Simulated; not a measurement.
A run. Input:

Input:
```yaml
crystal:
  lattice:
    - [4.2480006525, 0.0, 0.0]
    - [0.0, 4.2480006525, 0.0]
    - [0.0, 0.0, 9.4365127948]
  atoms:
    - { symbol: La, position: [0.0, 0.5, 0.746814273] }
    - { symbol: La, position: [0.5, 0.0, 0.253185727] }
    - { symbol: Ni, position: [0.5, 0.0, 0.8852660081] }
    - { symbol: Ni, position: [0.0, 0.5, 0.1147339919] }
    - { symbol: Ni, position: [0.0, 0.0, 0.5] }
    - { symbol: Ni, position: [0.5, 0.5, 0.5] }
    - { symbol: As, position: [0.5, 0.0, 0.6279217449] }
    - { symbol: As, position: [0.0, 0.5, 0.3720782551] }
    - { symbol: As, position: [0.0, 0.0, 0.0] }
    - { symbol: As, position: [0.5, 0.5, 0.0] }
kpoints:
  mp_grid: { grid: [10, 10, 5] }
hamiltonian:
  xc: r2scan
  pseudopotentials: { kind: paw }
scf:
  occupations: { method: gaussian, width: 0.05 }
relax:
  f_tol: 0.01
  max_steps: 60
  cell: { stress_tol: 0.015 }
output: { eigenvalues: true }
```

Output (shortened):

```
Pseudopotential: La, paw, valence charge 11
Pseudopotential: Ni, paw, valence charge 18
Pseudopotential: As, paw, valence charge 15
Functional definition: r2SCAN
Crystal: 10 atoms, lattice volume = 170.287 Å³
Basis set: ecut = 500 eV, 4331 PW (Γ), exchange–correlation on 128×128×288 points (64 copies of the dense FFT grid, shifted against one another)
Bands: 93, of which v1, the nominal top of the filled ones, is band 77 counted from 1 (76 counted from 0)
Symmetry: 16 space group operations
Space group: P4/nmm (ITA 129), of the structure as read, at distance tolerance 5.5e-5 Å
k-points: 63 of 500
SCF 1 converged in 12 iterations: F = -55378.089752 eV  dr2 = 5.25e-8
relax step   1: F+E_penalty+E_count = -55378.08975202 eV  Δ(F+E_penalty+E_count) = +0.000e0 eV  max|allowed force component| = 4.824e-2 eV/Å  Δτ_max = 0.0000 Å  P = -0.018 GPa  Ω = 170.287 Å³  (12 SCF iters, dr2 threshold 1.00e-7 eV, accepted)
Crystal: 10 atoms, lattice volume = 170.311 Å³
Basis set: ecut = 500 eV, 4323 PW (Γ), exchange–correlation on 128×128×288 points (64 copies of the dense FFT grid, shifted against one another)
SCF 2 converged in 11 iterations: F = -55378.090379 eV  dr2 = 2.15e-8
relax step   2: F+E_penalty+E_count = -55378.09037852 eV  Δ(F+E_penalty+E_count) = -6.265e-4 eV  max|allowed force component| = 1.028e-2 eV/Å  Δτ_max = 0.0047 Å  P = -0.025 GPa  Ω = 170.311 Å³  energy of the carried Pulay correction = -1.380e-5 eV  (11 SCF …
Crystal: 10 atoms, lattice volume = 170.284 Å³
SCF 3 converged in 11 iterations: F = -55378.090411 eV  dr2 = 1.32e-9
relax step   3: F+E_penalty+E_count = -55378.09041051 eV  Δ(F+E_penalty+E_count) = -3.199e-5 eV  max|allowed force component| = 4.758e-3 eV/Å  Δτ_max = 0.0023 Å  P = -0.005 GPa  Ω = 170.284 Å³  energy of the carried Pulay correction = +1.480e-6 eV  (11 SCF …
Crystal: 10 atoms, lattice volume = 170.284 Å³
SCF 4 converged in 8 iterations: F = -55378.090415 eV  dr2 = 7.21e-12
relax step   4: F+E_penalty+E_count = -55378.09041499 eV  Δ(F+E_penalty+E_count) = -4.480e-6 eV  max|allowed force component| = 4.770e-3 eV/Å  Δτ_max = 0.0000 Å  P = -0.005 GPa  Ω = 170.284 Å³  stress off target by 7.68e-3 GPa  SCF on the basis re-selected at …
SCF converged after 8 iterations
Free energy (F): -55378.090415 eV
Harris-Foulkes:  -55378.090415 eV  (|F-HF|=1.46e-11)
Internal energy: -55378.084442 eV  (E = F + TS)
E sigma→0 (E₀):  -55378.087428 eV
Entropy (-TS):   -0.005973 eV (-0.597 meV/atom)
Fermi energy:    15.266242 eV
--- Per-component energies (eV) ---
  E_band       = -2131.137877
  E_kinetic    = 1944.257318
  E_local      = -24841.630350  (includes V_loc(G=0)·N_el)
  E_nonlocal   = 92.787259
  E_hartree    = 11635.104424
  E_xc         = -881.386088
  E_vxc        = -1133.470510  (∫ρ·V_xc dr)
  E_paw        = -24867.329047  (= ΣΔE_a)
  E_vpaw       = -1532.161118  (= ΣTr[D̂ρ^β])
  E_aug_tail   = 0.000899  (compensation charges beyond the density's cutoff)
  E_vtau       = 68.869748  (kinetic-family band-sum trace: ∫τ·v_τ [+ j·A + Jᵃ·Aᵃ] dr)
  E_ewald      = -18452.995975
  E_core_change = -6.892881  (= ΣΔE_core)
  E_smearing   = -0.005973  (= −TS)
  E_closure    =  0.000000  (closes the sum)
  Σ components = -55378.090415   (vs F -55378.090415, Δ=0.00e0)
--- Forces (eV/Å), atoms counted from 1 ---
  atom   1  La     0.00000000     0.00000000     0.00476999
  atom   2  La     0.00000000     0.00000000    -0.00476999
  atom   3  Ni     0.00000000     0.00000000     0.00254062
  atom   4  Ni     0.00000000     0.00000000    -0.00254062
  atom   5  Ni     0.00000000     0.00000000     0.00000000
  atom   6  Ni     0.00000000     0.00000000     0.00000000
  atom   7  As     0.00000000     0.00000000     0.00056489
  atom   8  As     0.00000000     0.00000000    -0.00056489
  atom   9  As     0.00000000     0.00000000     0.00000000
  atom  10  As     0.00000000     0.00000000     0.00000000
  max |Σ_I F_I| component: 0.00e0 eV/Å
--- Stress (GPa, compression-positive) ---
       -0.007677       0.000000       0.000000
        0.000000      -0.007677       0.000000
        0.000000       0.000000       0.001717
  P = ⅓ Tr σ = -0.0045 GPa (-0.045 kbar)
--- Band table (eV; the first three rows and the last of 63) ---
  k-point 0: bands = ["-91.7561", "-91.7560", "-91.2455", "-91.2440", "-50.6981", "-50.6981", "-50.6976", "-50.6976", "-50.6853", "-50.6846", "-50.2410", "-50.2385", "-50.1725", "-50.1725", "-50.1599", "-50.1599", "-21.4603", "-21.4564", "-21.4325", …
  k-point 1: bands = ["-91.7561", "-91.7560", "-91.2456", "-91.2440", "-50.6981", "-50.6981", "-50.6976", "-50.6976", "-50.6853", "-50.6846", "-50.2410", "-50.2385", "-50.1725", "-50.1725", "-50.1599", "-50.1599", "-21.4603", "-21.4564", "-21.4325", …
  k-point 2: bands = ["-91.7561", "-91.7560", "-91.2455", "-91.2440", "-50.6981", "-50.6981", "-50.6976", "-50.6976", "-50.6853", "-50.6846", "-50.2410", "-50.2385", "-50.1725", "-50.1725", "-50.1598", "-50.1598", "-21.4603", "-21.4564", "-21.4325", …
  k-point 62: bands = ["-91.7560", "-91.7560", "-91.2448", "-91.2448", "-50.6984", "-50.6984", "-50.6976", "-50.6976", "-50.6849", "-50.6849", "-50.2397", "-50.2397", "-50.1739", "-50.1739", "-50.1587", "-50.1587", "-21.4429", "-21.4429", "-21.4340", …
--- Relaxed structure (3 steps of the walk, 3 accepted, 1 SCFs on fresh bases) ---
  F+E_penalty+E_count = -55378.09041499 eV   max|allowed force component| = 4.770e-3 eV/Å   (the final SCF, on the basis selected at the relaxed cell)
  cell:  # Å, volume = 170.2841 Å³
    - [4.253377388169338, 0.0, 0.0]
    - [0.0, 4.253377388169338, 0.0]
    - [0.0, 0.0, 9.41252486593368]
  atoms:
    - { symbol: La, position: [0.0, 0.49999999999999994, 0.7468222805170954] }
    - { symbol: La, position: [0.49999999999999994, 0.0, 0.2531777194829046] }
    - { symbol: Ni, position: [0.49999999999999994, 0.0, 0.8854171138481083] }
    - { symbol: Ni, position: [0.0, 0.49999999999999994, 0.11458288615189152] }
    - { symbol: Ni, position: [0.0, 0.0, 0.49999999999999994] }
    - { symbol: Ni, position: [0.49999999999999994, 0.49999999999999994, 0.49999999999999994] }
    - { symbol: As, position: [0.49999999999999994, 0.0, 0.6274059212773908] }
    - { symbol: As, position: [0.0, 0.49999999999999994, 0.37259407872260897] }
    - { symbol: As, position: [0.0, 0.0, 0.0] }
    - { symbol: As, position: [0.49999999999999994, 0.49999999999999994, 0.0] }
```

Cost: about 13 core-minutes (a rough figure) on shared cores.

The first step of the workflow began from a Materials Project structure, measured or hypothetical; the Crystallography Open Database copy checked does not list it. Whether it is the stable phase at ambient conditions was not checked. The r²SCAN relaxation kept the symmetry of its start; its stability against distortions is not shown here. The run is not spin-polarised. Spin–orbit coupling is left out wherever it is not named.

Potentials: the later of the program's two PAW sets.

The program is a plane-wave DFT code.
